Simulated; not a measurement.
LiCl (rock salt, Fm-3m), LDA in a plane-wave PAW code. The conduction-band minimum lies at L, with 4 equivalent valleys. Second derivatives d²E/dk² of the lowest band at one valley (eV·Å²), along Cartesian directions:

```tsv
direction	d²E/dk²
[100]	18.25
[010]	18.25
[001]	18.25
[110]	12.47
[101]	24.03
[011]	24.03
```

**Question.** Find the principal effective masses, the density-of-states mass and the conductivity mass.

**Answer.** Off-diagonal terms follow from H_xy = H[110] − (H_xx + H_yy)/2, and m*/mₑ = 7.620 eV·Å² over each eigenvalue: 0.32, 0.32, 1.1. One valley's DOS mass (m₁m₂m₃)^(1/3) = 0.49, conductivity mass 3/(Σ 1/mᵢ) = 0.42 mₑ.

**Question.** What effective density of states Nc follows at 300 K for parabolic valleys?

**Answer.** Nc = 2.509e19 × 4 × (0.49)^(3/2) ≈ 3.4e19 cm⁻³.

**Question.** With the computed static dielectric constant 10.4 (mean of the diagonal), estimate a hydrogenic donor's binding energy and radius.

**Answer.** E = 13.606 eV × 0.42/10.4² ≈ 53 meV; a = 0.529 Å × ε/m* ≈ 13 Å. Semilocal masses tend to be too small when the gap is underestimated.

**Question.** With ε∞ = 3.18 and ω_LO = 412 cm⁻¹, what Fröhlich coupling constant follows?

**Answer.** α = (1/ε∞ − 1/ε0) √(m* × 13.606 eV/ħω_LO) = 2.3.

The LDA relaxation kept the symmetry of its start.

Potentials: the earlier of the program's two PAW sets. The files were generated under PBE; for other functionals the program regenerates the frozen cores, and for LDA and PBEsol the local potential too.
